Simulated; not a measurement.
Electric field gradients in Sn2P2SO12

The cell is a computed structure from the Materials Project (it need not be an observed phase), taken as it stands.

```
Sn P S O
1.0
     7.59804   -4.37189    0.00000
     7.59804    4.37189    0.00000
    -5.02700    0.00000    7.55112
Sn P S O
4 4 2 24
Direct
  0.14509 0.64638 0.93771
  0.64638 0.14509 0.43771
  0.84396 0.36053 0.06242
  0.36053 0.84396 0.56242
  0.53923 0.45843 0.24901
  0.96044 0.74962 0.25028
  0.74962 0.96044 0.75028
  0.45843 0.53923 0.74901
  0.24873 0.04201 0.25048
  0.04201 0.24873 0.75048
  0.36835 0.48513 0.08359
  0.23137 0.87805 0.09121
  0.98557 0.73005 0.08384
  0.73005 0.98557 0.58384
  0.87805 0.23137 0.59121
  0.48513 0.36835 0.58359
  0.63006 0.51625 0.91379
  0.77271 0.13047 0.91629
  0.01837 0.26825 0.91047
  0.26825 0.01837 0.41047
  0.13047 0.77271 0.41629
  0.51625 0.63006 0.41379
  0.28456 0.56678 0.77492
  0.92201 0.78534 0.77450
  0.06507 0.41399 0.77058
  0.41399 0.06507 0.27058
  0.78534 0.92201 0.27450
  0.56678 0.28456 0.27492
  0.71526 0.43226 0.22855
  0.08469 0.20941 0.22732
  0.93594 0.57566 0.22504
  0.57566 0.93594 0.72504
  0.20941 0.08469 0.72732
  0.43226 0.71526 0.72855
```

Atom numbers follow the list; atoms alike are taken as one site, whose name carries the number of the first.

Computed with an electronic-structure code: DFT, r2SCAN, plane waves and PAW, scalar-relativistic, 500 eV cutoff, Γ-centred 3×3×3 k-points, Fermi–Dirac smearing 0.02 eV.

Conventions: |V_zz| ≥ |V_yy| ≥ |V_xx|, η = (V_xx − V_yy)/V_zz, C_Q = eQV_zz/h.

³³S: I = 3/2, Q = -69.40 mb; ¹⁷O: I = 5/2, Q = -25.58 mb. Nuclear quadrupole moments: year-2017 set (Pyykkö).

**Question.** Which values are expected at the nuclei?

**Answer.** 

```
site  atoms (order as listed)                                first shell  V_zz (10²¹ V/m²)     η  C_Q (MHz)
 Sn1                     1, 2                         6 O at 2.01–2.11 Å             14.67  0.09          –
 Sn3                     3, 4                         6 O at 1.99–2.15 Å             -5.49  0.57          –
  P5                     5, 8                         4 O at 1.53–1.54 Å              0.98  0.33          –
  P6                     6, 7                         4 O at 1.54–1.55 Å              1.25  0.39          –
   S                    9, 10                         4 O at 1.47–1.48 Å              1.38  0.36      -2.32
 O11                   11, 16  1 P at 1.54 Å, 1 Sn at 2.03 Å, angle 152°             13.16  0.17      -8.14
 O12                   12, 15  1 S at 1.48 Å, 1 Sn at 2.11 Å, angle 152°             16.05  0.12      -9.93
 O13                   13, 14  1 P at 1.55 Å, 1 Sn at 2.02 Å, angle 152°             13.27  0.13      -8.21
 O17                   17, 22  1 P at 1.54 Å, 1 Sn at 1.99 Å, angle 151°             12.77  0.14      -7.90
 O18                   18, 21  1 P at 1.54 Å, 1 Sn at 2.03 Å, angle 154°             13.40  0.15      -8.29
 O19                   19, 20  1 S at 1.48 Å, 1 Sn at 2.15 Å, angle 151°             16.18  0.12      -10.0
 O23                   23, 28  1 P at 1.54 Å, 1 Sn at 2.01 Å, angle 150°             13.42  0.21      -8.30
 O24                   24, 27  1 P at 1.54 Å, 1 Sn at 2.01 Å, angle 149°             13.47  0.19      -8.33
 O25                   25, 26  1 S at 1.48 Å, 1 Sn at 2.09 Å, angle 149°             16.15  0.16      -9.99
 O29                   29, 34  1 P at 1.53 Å, 1 Sn at 1.99 Å, angle 147°             12.95  0.24      -8.01
 O30                   30, 33  1 S at 1.47 Å, 1 Sn at 2.12 Å, angle 151°             15.99  0.15      -9.89
 O31                   31, 32  1 P at 1.54 Å, 1 Sn at 2.02 Å, angle 149°             13.68  0.19      -8.46
```

At O11, O13, O17, O18, O23 and O24 and others V_zz runs parallel to the line that joins its two neighbours (within 5°) in each case. At O12, O19, O25 and O30 V_zz points along the shorter of its two bonds, to S (within 7°) in each case.

Sn, P have no stable isotope with a ground-state quadrupole moment in the table, so no C_Q is given.

At this cell the principal stresses reach 5 GPa in size with r2SCAN, which can matter for small gradients. The largest force is 0.4 eV/Å, so the atoms aren't at the calculated equilibrium and relaxing them would move these values. Without spin–orbit coupling (the program notes it for Sn) the gradients can shift by some per cent, and by up to a factor of two, as the program warns. With these PAW files V_zz is typically within 2 to 3 % of all-electron values, but misses above 10 % occur on Sn.

The run took 5.2 min of wall time (5.2 min of CPU time) and 2.1 GiB at its peak, on 1 thread of Arm Neoverse V1 (aarch64; 8 cores open to the job, memory cap 2.5 GiB, no GPU), a shared host with a load of 0.5 a core.
